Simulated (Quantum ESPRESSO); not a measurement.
```cif
data_Mo2S2Se2
_chemical_formula_sum 'S2 Se2 Mo2'
_space_group_name_H-M_alt 'P-3m1'
_space_group_IT_number 164
_space_group_name_Hall '-P 3 2"'
_cell_length_a 3.22006
_cell_length_b 3.22006
_cell_length_c 12.46669
_cell_angle_alpha 90.000
_cell_angle_beta 90.000
_cell_angle_gamma 120.000
loop_
_atom_site_label
_atom_site_type_symbol
_atom_site_symmetry_multiplicity
_atom_site_Wyckoff_symbol
_atom_site_fract_x
_atom_site_fract_y
_atom_site_fract_z
_atom_site_occupancy
S1 S 2 d 0.33333 0.66667 0.38606 1
Se1 Se 2 d 0.33333 0.66667 0.12667 1
Mo1 Mo 2 c 0.00000 0.00000 0.26354 1
```

Cell and atoms were relaxed with PBE+D3(BJ) from Materials Project entry mp-1221404, within its symmetry.

Q: What does PBEsol (Quantum ESPRESSO, PseudoDojo norm-conserving, 86 Ry, with spin-orbit coupling) give for the electronic structure near the Fermi level?

A: The PBEsol gap is indirect, 0.50 eV, from Γ to 43 % of the way from K to Γ; the smallest direct gap is 1.53 eV. 

The structure is a Materials Project entry; no match was found in the copy of COD used, and its stability was not checked.
